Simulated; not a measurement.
Sr4GeN4, one structure, two calculations

Cell: a Materials Project structure (computed, not necessarily an observed phase) whose atoms were relaxed with PBE, the cell held.

Space group P-1 (No. 2); a = 6.7666, b = 6.8868, c = 8.5764 Å, α = 82.30°, β = 74.16°, γ = 60.71°.

```csv
site,Wyckoff,site symmetry,x,y,z
Sr1,2i,1,0.3829,0.2052,0.8670
Sr3,2i,1,0.7631,0.2738,0.0561
Sr5,2i,1,0.4639,0.2733,0.4435
Sr7,2i,1,0.0877,0.7934,0.3673
Ge,2i,1,0.1243,0.2519,0.2500
N11,2i,1,0.2769,0.0396,0.4086
N13,2i,1,0.1825,0.0398,0.0919
N15,2i,1,0.2889,0.4199,0.1600
N17,2i,1,0.2073,0.5773,0.6603
```

One atom of each set is listed.

First run. Computed with an electronic-structure code: DFT, PBE, plane waves and PAW, scalar-relativistic, 420 eV cutoff, Γ-centred 5×5×4 k-points, Fermi–Dirac smearing 0.02 eV.

```
site  V_zz (10²¹ V/m²)     η
 Sr1              9.82  0.67
 Sr3              7.40  0.80
 Sr5              7.28  0.76
 Sr7              9.80  0.69
  Ge             -2.27  0.93
 N11              3.70  0.34
 N13              3.68  0.35
 N15              3.45  0.07
 N17              3.45  0.06
```

Second run. The same atoms and settings, except that the functional is r2SCAN and the cutoff is 500 eV.

(1) Given the first result, estimate the second.

Answers

(1) 

```
site   V_zz     η  change of V_zz
 Sr1  10.22  0.67           +0.40
 Sr3   7.74  0.79           +0.34
 Sr5   7.61  0.76           +0.33
 Sr7  10.20  0.69           +0.40
  Ge  -2.26  0.87           +0.01
 N11   3.84  0.35           +0.14
 N13   3.81  0.37           +0.13
 N15   3.60  0.07           +0.15
 N17   3.60  0.06           +0.15
```

The largest change of V_zz is on Sr1, from 9.82 to 10.22. In per cent, |V_zz| changes by +4 to +5 on Sr, 0 on Ge, +4 on N (all sites that start above 0.5).

For the first run: Without spin–orbit coupling (the program notes it for Sr) the gradients can shift by some per cent, and by up to a factor of two, as the program warns.
For the second run: The largest force is 0.3 eV/Å, so the atoms aren't at the calculated equilibrium and relaxing them would move these values. Without spin–orbit coupling (the program notes it for Sr) the gradients can shift by some per cent, and by up to a factor of two, as the program warns.

Timing: of two timed runs behind this (inputs of 18 atoms), the shorter needed 5.2 min of wall time and the longer 5.3 min, on 2 threads of Arm Neoverse N1. Launch command: `dft run input.yaml --threads 2 --pin off --max-ram 5120MiB --backend cpu --events-out ev --progress --plain --runs-dir out`. The hosts were shared with other jobs. The program was a development build.
